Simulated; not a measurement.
input.yaml:

```yaml
crystal:
  lattice:
    - [3.7993940426, 0.0, 0.0]
    - [0.0, 3.7993940426, 0.0]
    - [0.0, 0.0, 3.7993940426]
  atoms:
    - { symbol: Th, position: [0.0, 0.0, 0.0] }
    - { symbol: Pb, position: [0.5, 0.5, 0.5] }
basis:
  ecutwfc: 420
  ecutrho_ratio: 4
kpoints:
  mp_grid: { grid: [8, 8, 8] }
hamiltonian:
  xc: lda
scf:
  occupations: { method: gaussian, width: 0.05 }
output:
  forces: true
  stress: true
  eigenvalues: true
```

The start was a prototype's sites filled with these elements. The Crystallography Open Database lists the compound in space group I41/amd, so this is a trial structure.

Q: Predict the main results.

A: Pressure 3.6 GPa, gap on the mesh zero (metallic) (LDA, scalar-relativistic).

Output, machine lines left out:

```
Pseudopotentials: kind: paw
Pseudopotential: Th, paw, valence charge 12, recommended cutoff 420 eV (normal), Th.paw
Pseudopotential: Pb, paw, valence charge 14, recommended cutoff 420 eV (normal), Pb.paw
Crystal: 2 atoms, lattice volume = 54.846 Å³
Basis set: ecut = 420 eV, 1045 PW (Γ)
Bands: 17, of which v1, the nominal top of the filled ones, is band 13 counted from 1 (12 counted from 0)
Symmetry: 48 space group operations
Space group: Pm-3m (ITA 221), of the structure as read, at distance tolerance 3.8e-5 Å
k-points: 35 of 512
Initial density: superposition of atomic densities (neutral atoms: chi_scale 0, normalization atom), corrected by the library's trained network
Initial wavefunctions: pseudopotential atomic-orbital guess
Functional: x = slater, c = lda
```

SCF trace (energy estimate counted from the last row):
```tsv
iteration	ΔE (eV)	density residual (eV)
1	-1.7e-03	7.23e-3
2	-3.5e-04	1.70e-3
3	1.6e-05	2.61e-5
4	0.000	1.49e-6
5	0.000	7.06e-8
6	0.000	7.70e-9
```

```
SCF 1 converged in 6 iterations: F = -24475.173005 eV  dr2 = 7.70e-9
SCF converged after 6 iterations
Free energy (F): -24475.173005 eV
E sigma→0 (E₀):  -24475.170899 eV
Entropy (-TS):   -0.004213 eV (-2.106 meV/atom)
Fermi energy:    15.347496 eV
--- Forces (eV/Å), atoms counted from 1 ---
  atom   1  Th     0.00000000     0.00000000     0.00000000
  atom   2  Pb     0.00000000     0.00000000     0.00000000
--- Stress (GPa, compression-positive) ---
        3.632011       0.000000       0.000000
        0.000000       3.632011       0.000000
        0.000000       0.000000       3.632011
  P = ⅓ Tr σ = 3.6320 GPa (36.320 kbar)
--- Band table (eV; the first three rows and the last of 35) ---
  k-point 0: bands = ["-24.4629", "-2.0145", "-2.0145", "-2.0145", "-1.2474", "-1.2474", "-1.1635", "-1.1635", "-1.1635", "4.8281", "14.1171", "14.1171", "16.0747", "16.0747", "16.0747", "17.0542", "17.0542"]
  k-point 1: bands = ["-24.4573", "-2.1970", "-2.0516", "-2.0516", "-1.2453", "-1.2062", "-1.1626", "-1.1105", "-1.1105", "5.1030", "14.0139", "14.1656", "15.5950", "15.9148", "15.9148", "16.9830", "17.0716"]
  k-point 2: bands = ["-24.4438", "-2.5819", "-2.1279", "-2.1279", "-1.2403", "-1.1605", "-1.1272", "-0.9951", "-0.9951", "5.8094", "12.7654", "14.2958", "15.4697", "15.4697", "15.9439", "16.7947", "17.1456"]
  k-point 34: bands = ["-24.3527", "-2.9307", "-2.9307", "-2.9307", "-1.0089", "-1.0089", "-0.8095", "-0.8095", "-0.8095", "7.9737", "11.3862", "11.3862", "11.3862", "17.1959", "17.1959", "17.1959", "17.7916"]
```

For elements this heavy, spin–orbit coupling would shift levels and gaps; it isn't included here. A displaced or strained copy of the relaxed cell lay 2.1 meV/atom lower, so the structure isn't a true minimum at this level, unless the mesh, which matters in a metal, makes it so.

Time and hardware: 3 timed runs behind this (LDA single point; inputs of 2 atoms) took 1.2 to 3.5 s of wall time each, on 4 threads (processor not recorded). The program was a development build.
